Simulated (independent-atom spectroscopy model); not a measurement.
X-ray reflectivity of Nb / InP

Model calculation of the specular X-ray reflectivity by Parratt recursion with Névot-Croce roughness and Henke factors; no beam divergence or background; θ is the grazing angle of incidence, not 2θ. Photon energy 8047.8 eV; layers from the top.

```csv
layer,density (g/cm³),thickness (nm),roughness of its top (nm)
Nb,8.16,1.63,0.52
InP,4.81,substrate,0.19
```

```tsv
θ (°)	log₁₀ R
0.1	-0.02
0.15	-0.03
0.2	-0.05
0.25	-0.09
0.3	-0.31
0.35	-0.86
0.4	-1.19
0.45	-1.42
0.5	-1.61
0.55	-1.77
0.6	-1.91
0.65	-2.03
0.7	-2.15
0.75	-2.25
0.8	-2.35
0.85	-2.45
0.9	-2.54
0.95	-2.63
1	-2.72
1.05	-2.81
1.1	-2.89
1.15	-2.98
1.2	-3.06
1.25	-3.15
1.3	-3.23
1.35	-3.32
1.4	-3.41
1.45	-3.49
1.5	-3.58
1.55	-3.67
1.6	-3.77
1.65	-3.86
1.7	-3.96
1.75	-4.06
1.8	-4.16
1.85	-4.26
1.9	-4.37
1.95	-4.48
2	-4.59
2.05	-4.71
2.1	-4.83
2.15	-4.96
2.2	-5.09
2.25	-5.22
2.3	-5.36
2.35	-5.49
2.4	-5.63
2.45	-5.75
2.5	-5.86
2.55	-5.95
```

The reflectivity stays below one half from 0.3° on. Away from its ends the grid shows no minima deeper than 0.02 in log₁₀ R, and log₁₀ R is -6.0 at 2.55°.
